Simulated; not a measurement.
# Calculated with an electronic-structure code: CuH$_{4}$Br$_{2}$O$_{2}$, relaxation

input.yaml:

```yaml
crystal:
  lattice:
    - [3.847517, 4.402576, 0.014117]
    - [3.826968, -4.384773, -0.045147]
    - [0.5778, -0.023647, -3.699898]
  atoms:
    - { symbol: Cu, position: [0.002072, 0.002309, 0.996133], spin: 1.0 }
    - { symbol: Br, position: [0.238166, 0.239445, 0.442398] }
    - { symbol: Br, position: [0.762299, 0.764993, 0.560588] }
    - { symbol: O, position: [0.235372, 0.768365, 0.997368] }
    - { symbol: O, position: [0.76608, 0.236469, 0.995147] }
    - { symbol: H, position: [0.409935, 0.802509, 0.975103] }
    - { symbol: H, position: [0.197814, 0.591431, 0.021734] }
    - { symbol: H, position: [0.593664, 0.197893, 0.018956] }
    - { symbol: H, position: [0.80221, 0.41219, 0.981348] }
kpoints:
  mp_grid: { grid: [3, 3, 5], shift: [0.5, 0.5, 0.5] }
magnetization:
  spin_polarized: true
scf:
  occupations: { method: fermi_dirac }
  lower_state_search: "off"
hamiltonian:
  pseudopotentials: { kind: paw }
  xc: r2scan
basis:
  ecutwfc: 500
  fft_grid_basis: typed
relax:
  max_steps: 40
output:
  forces: true
  stress: true
  eigenvalues: true
  bader: false
  populations: true
  elf: true
  write_potential: true
  volumetric_format: npy
  dos:
    e_range: [-12, 8]
    de: 0.05
    projected: { site_lists: { Br: [Br], Cu: [Cu], H: [H], O: [O] } }
  write_density: true
checkpoint:
  read: saved_state
```

The command:

```bash
dft run input.yaml --threads 2 --pin off --max-ram 4096MiB --backend cpu --events-out ev --progress --plain --runs-dir out
```

Origin of the cell: a cell with some sites substituted, so it need not be a known compound.

The smearing width isn't typed, so it takes its default of 0.1 eV.

The saved state is a converged single point of the same cell, with its larger moments on Cu1 up.

Steps:

```json
{"step": "1", "ΔF (meV/atom)": "0.0", "max force component (eV/Å)": "1.869", "SCF iterations": "13", "step was": "accepted"}
{"step": "2", "ΔF (meV/atom)": "-23.6", "max force component (eV/Å)": "1.178", "SCF iterations": "9", "step was": "accepted"}
{"step": "3", "ΔF (meV/atom)": "-40.9", "max force component (eV/Å)": "0.768", "SCF iterations": "11", "step was": "accepted"}
{"step": "4", "ΔF (meV/atom)": "-52.8", "max force component (eV/Å)": "1.198", "SCF iterations": "9", "step was": "accepted"}
{"step": "5", "ΔF (meV/atom)": "-66.2", "max force component (eV/Å)": "0.281", "SCF iterations": "8", "step was": "accepted"}
{"step": "6", "ΔF (meV/atom)": "-69.6", "max force component (eV/Å)": "0.200", "SCF iterations": "8", "step was": "accepted"}
{"step": "7", "ΔF (meV/atom)": "-71.6", "max force component (eV/Å)": "0.100", "SCF iterations": "8", "step was": "accepted"}
{"step": "8", "ΔF (meV/atom)": "-72.0", "max force component (eV/Å)": "0.027", "SCF iterations": "7", "step was": "accepted"}
{"step": "9", "ΔF (meV/atom)": "-72.0", "max force component (eV/Å)": "0.020", "SCF iterations": "8", "step was": "accepted"}
{"step": "10", "ΔF (meV/atom)": "-72.0", "max force component (eV/Å)": "0.003", "SCF iterations": "7", "step was": "accepted"}
```

Step 1, with forces in eV/Å:

```xyz
9
Lattice="3.848 4.403 0.014 3.827 -4.385 -0.045 0.578 -0.024 -3.700" Properties=species:S:1:pos:R:3:forces:R:3 pbc="T T T" step=1
Cu    0.592   -0.025   -3.686   -0.024   -0.053   -0.060
Br    2.088   -0.012   -1.644    0.029   -0.009   -0.031
Br    6.184   -0.011   -2.098    0.011    0.015    0.113
O     4.422   -2.356   -3.722   -0.282    1.869   -0.043
O     4.427    2.312   -3.682    0.399   -1.392   -0.023
H     5.212   -1.737   -3.638   -1.293   -0.995    0.010
H     3.037   -1.723   -0.104    1.559   -1.129    0.000
H     3.052    1.745   -0.071    1.088    0.693   -0.022
H     5.231    1.701   -3.638   -1.487    1.001    0.056
```

Step 2, with forces in eV/Å:

```xyz
9
Lattice="3.848 4.403 0.014 3.827 -4.385 -0.045 0.578 -0.024 -3.700" Properties=species:S:1:pos:R:3:forces:R:3 pbc="T T T" step=2
Cu    0.592   -0.025   -3.685   -0.014   -0.040   -0.043
Br    2.096   -0.017   -1.652    0.098    0.012   -0.024
Br    6.184   -0.003   -2.074   -0.094   -0.011    0.070
O     4.419   -2.369   -3.730   -0.041    1.178   -0.012
O     4.426    2.328   -3.677    0.074   -0.859   -0.011
H     5.170   -1.768   -3.465   -0.961   -0.717   -0.111
H     3.081   -1.751   -0.292    1.016   -0.727    0.112
H     3.087    1.772   -0.236    0.830    0.540    0.054
H     5.191    1.727   -3.470   -0.909    0.625   -0.033
```

Step 3, with forces in eV/Å:

```xyz
9
Lattice="3.848 4.403 0.014 3.827 -4.385 -0.045 0.578 -0.024 -3.700" Properties=species:S:1:pos:R:3:forces:R:3 pbc="T T T" step=3
Cu    0.591   -0.027   -3.689   -0.004   -0.017   -0.018
Br    2.180   -0.012   -1.668   -0.060    0.006   -0.060
Br    6.103   -0.002   -2.053    0.045   -0.015    0.078
O     4.417   -2.428   -3.736    0.048    0.745    0.026
O     4.424    2.389   -3.671   -0.074   -0.549   -0.057
H     5.132   -1.843   -3.374   -0.768   -0.514   -0.150
H     3.119   -1.823   -0.395    0.737   -0.463    0.120
H     3.125    1.842   -0.333    0.697    0.424    0.097
H     5.156    1.800   -3.364   -0.622    0.384   -0.035
```

Step 4, with forces in eV/Å:

```xyz
9
Lattice="3.848 4.403 0.014 3.827 -4.385 -0.045 0.578 -0.024 -3.700" Properties=species:S:1:pos:R:3:forces:R:3 pbc="T T T" step=4
Cu    0.587   -0.028   -3.690    0.014    0.016   -0.014
Br    2.179   -0.012   -1.687    0.096   -0.002   -0.042
Br    6.091   -0.010   -2.029   -0.098    0.022    0.062
O     4.416   -2.482   -3.734   -0.039    1.122   -0.036
O     4.420    2.447   -3.666   -0.136   -1.198   -0.156
H     5.057   -1.907   -3.239   -0.661   -0.466   -0.363
H     3.202   -1.882   -0.537    0.692   -0.471    0.387
H     3.213    1.904   -0.495    0.815    0.545    0.502
H     5.082    1.866   -3.205   -0.681    0.432   -0.340
```

Step 5, with forces in eV/Å:

```xyz
9
Lattice="3.848 4.403 0.014 3.827 -4.385 -0.045 0.578 -0.024 -3.700" Properties=species:S:1:pos:R:3:forces:R:3 pbc="T T T" step=5
Cu    0.582   -0.029   -3.682    0.038   -0.008   -0.052
Br    2.258   -0.022   -1.834   -0.149    0.010   -0.114
Br    5.995    0.002   -1.854    0.119   -0.005    0.139
O     4.390   -2.472   -3.718   -0.122    0.214   -0.093
O     4.392    2.432   -3.637   -0.222   -0.281   -0.180
H     4.968   -1.912   -3.175    0.007   -0.010    0.020
H     3.289   -1.882   -0.620    0.135   -0.128    0.087
H     3.337    1.905   -0.591    0.169    0.197    0.147
H     5.036    1.872   -3.171    0.026    0.011    0.046
```

Step 6, with forces in eV/Å:

```xyz
9
Lattice="3.848 4.403 0.014 3.827 -4.385 -0.045 0.578 -0.024 -3.700" Properties=species:S:1:pos:R:3:forces:R:3 pbc="T T T" step=6
Cu    0.591   -0.032   -3.697    0.050    0.026   -0.047
Br    2.233   -0.019   -1.897   -0.065   -0.004    0.039
Br    5.951    0.000   -1.728    0.023   -0.002   -0.007
O     4.349   -2.454   -3.679   -0.159    0.052   -0.044
O     4.356    2.410   -3.607   -0.200   -0.070   -0.120
H     4.996   -1.912   -3.203    0.076    0.020    0.016
H     3.342   -1.880   -0.659    0.081   -0.082    0.036
H     3.383    1.907   -0.626    0.075    0.106    0.065
H     5.046    1.875   -3.186    0.117   -0.046    0.064
```

Step 7, with forces in eV/Å:

```xyz
9
Lattice="3.848 4.403 0.014 3.827 -4.385 -0.045 0.578 -0.024 -3.700" Properties=species:S:1:pos:R:3:forces:R:3 pbc="T T T" step=7
Cu    0.631   -0.027   -3.738   -0.100    0.003    0.036
Br    2.135   -0.012   -1.803    0.011    0.005   -0.033
Br    5.892   -0.004   -1.678    0.064    0.002    0.028
O     4.300   -2.442   -3.637    0.013    0.031   -0.023
O     4.331    2.404   -3.579    0.012   -0.038   -0.034
H     5.049   -1.940   -3.271   -0.029   -0.018   -0.027
H     3.394   -1.924   -0.710    0.032   -0.022    0.035
H     3.441    1.942   -0.662    0.026    0.019    0.034
H     5.075    1.899   -3.204   -0.030    0.018   -0.015
```

Step 8, with forces in eV/Å:

```xyz
9
Lattice="3.848 4.403 0.014 3.827 -4.385 -0.045 0.578 -0.024 -3.700" Properties=species:S:1:pos:R:3:forces:R:3 pbc="T T T" step=8
Cu    0.602   -0.027   -3.717   -0.008    0.004    0.027
Br    2.139   -0.007   -1.818   -0.001   -0.007   -0.007
Br    5.913   -0.003   -1.691   -0.006    0.000   -0.004
O     4.295   -2.439   -3.636    0.007    0.010   -0.003
O     4.328    2.401   -3.578    0.004   -0.006   -0.002
H     5.052   -1.947   -3.275   -0.005   -0.005   -0.007
H     3.398   -1.922   -0.712    0.006   -0.004   -0.001
H     3.449    1.934   -0.662    0.007    0.006    0.003
H     5.071    1.904   -3.193   -0.005    0.002   -0.005
```

Step 9, with forces in eV/Å:

```xyz
9
Lattice="3.848 4.403 0.014 3.827 -4.385 -0.045 0.578 -0.024 -3.700" Properties=species:S:1:pos:R:3:forces:R:3 pbc="T T T" step=9
Cu    0.589   -0.026   -3.701    0.001   -0.002   -0.008
Br    2.135   -0.016   -1.817   -0.008    0.019   -0.001
Br    5.904   -0.002   -1.683    0.014    0.001    0.004
O     4.296   -2.434   -3.640    0.011   -0.012    0.004
O     4.326    2.400   -3.576   -0.020   -0.004   -0.011
H     5.059   -1.948   -3.284   -0.002   -0.002    0.000
H     3.410   -1.925   -0.725   -0.005   -0.005    0.004
H     3.458    1.937   -0.666    0.002    0.006    0.007
H     5.071    1.908   -3.190    0.005   -0.001    0.002
```

Step 10, with forces in eV/Å:

```xyz
9
Lattice="3.848 4.403 0.014 3.827 -4.385 -0.045 0.578 -0.024 -3.700" Properties=species:S:1:pos:R:3:forces:R:3 pbc="T T T" step=10
Cu    0.591   -0.026   -3.703    0.002   -0.003    0.000
Br    2.135   -0.011   -1.816    0.000    0.000    0.000
Br    5.909   -0.001   -1.686    0.001    0.001    0.000
O     4.299   -2.436   -3.639    0.000    0.002    0.000
O     4.323    2.400   -3.576    0.000    0.000    0.000
H     5.061   -1.949   -3.284    0.000   -0.002    0.000
H     3.407   -1.926   -0.721   -0.001    0.000    0.000
H     3.454    1.938   -0.666    0.000    0.001    0.000
H     5.068    1.907   -3.192   -0.001    0.001    0.000
```

* Free energy lowered by: 72.0 meV/atom
* Final pressure: -0.03 GPa
* Relaxation steps listed: 10
* Formation energy (elements under the same functional, gases as molecules, uncorrected): -0.814 eV/atom
* Site moments at the end (small spheres, which read low): Cu1 +0.6 μB
* Total moment: 1.00 μB

Caveats: the SCF threshold is looser than advised for a stress; the magnetic state was chosen at the start cell and may not be the lowest after relaxing.

The run took 8.7 min on 2 threads of Arm Neoverse V1 (shared host), peak memory 0.79 GiB, from a saved density.
